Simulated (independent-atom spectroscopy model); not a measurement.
Simulated: specular X-ray reflectivity by Parratt recursion with Névot-Croce roughness and Henke factors; no beam divergence or background; θ is the grazing angle of incidence, not 2θ. Photon energy 10000 eV (λ = 1.2398 Å).

**Question.** A film of Nb lies on Si (density 2.33 g/cm³, roughness 0.28 nm). What thickness, density and surface roughness give this curve?

(θ (°), log₁₀ R): (0.100, -0.01), (0.150, -0.02), (0.200, -0.04), (0.250, -0.08), (0.300, -0.20), (0.350, -0.55), (0.400, -1.49), (0.450, -2.08), (0.500, -1.59), (0.550, -1.66), (0.600, -2.05), (0.650, -2.96), (0.700, -3.02), (0.750, -2.50), (0.800, -2.44), (0.850, -2.65), (0.900, -3.21), (0.950, -4.20), (1.000, -3.38), (1.050, -3.08), (1.100, -3.10), (1.150, -3.38), (1.200, -4.08), (1.250, -4.58), (1.300, -3.80), (1.350, -3.58), (1.400, -3.64), (1.450, -3.98), (1.500, -4.81), (1.550, -4.89), (1.600, -4.21), (1.650, -4.04), (1.700, -4.13), (1.750, -4.50), (1.800, -5.49), (1.850, -5.20), (1.900, -4.60), (1.950, -4.46), (2.000, -4.58), (2.050, -4.99)

**Answer.** The curve was made with thickness 11.9 nm, density 8.01 g/cm³ and roughness 0.33 nm. In a fit the fringe spacing fixes the thickness, the fringe contrast, and the critical angle where the film's is the higher one, the density, and the decay at high angle the roughness. Three successive clear minima on this grid, from 1.25° to 1.8°, give λ/(2Δsin θ) ≈ 13 nm without a refraction correction.
